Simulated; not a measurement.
Crystals of one structure type (rock salt), relaxed and computed with LDA (plane waves, PAW).

```
crystal  a (Å)  gap (eV)  G_Hill (GPa)    ε∞  K_Hill (GPa)    ε0
-------  -----  --------  ------------  ----  ------------  ----
LiH      3.910      2.54          49.1  4.98          40.5  14.4
NaH        [?]       [?]           [?]   [?]           [?]   [?]
NaF      4.503      6.46          37.4  1.93          61.0  4.65
NaCl     5.464      5.07          17.8  2.67          32.1  5.47
RbH      5.786      2.43          10.1  3.14          14.7  7.80
NaI      6.260      3.62          10.8  3.63          20.8  6.89
```

Complete the blanks.


- NaH, a (Å): 4.690
- NaH, gap (eV): 3.55
- NaH, G_Hill (GPa): 22.9
- NaH, ε∞: 3.34
- NaH, K_Hill (GPa): 27.4
- NaH, ε0: 8.95

Standing as an ambient phase not checked: RbH, rock salt. All cells were relaxed under the symmetry of their starts (and spin orders); stability against distortions was not tested throughout. Scalar-relativistic: spin–orbit coupling is off unless named, which matters more the heavier the elements.

Potentials: the later of the program's two PAW sets.
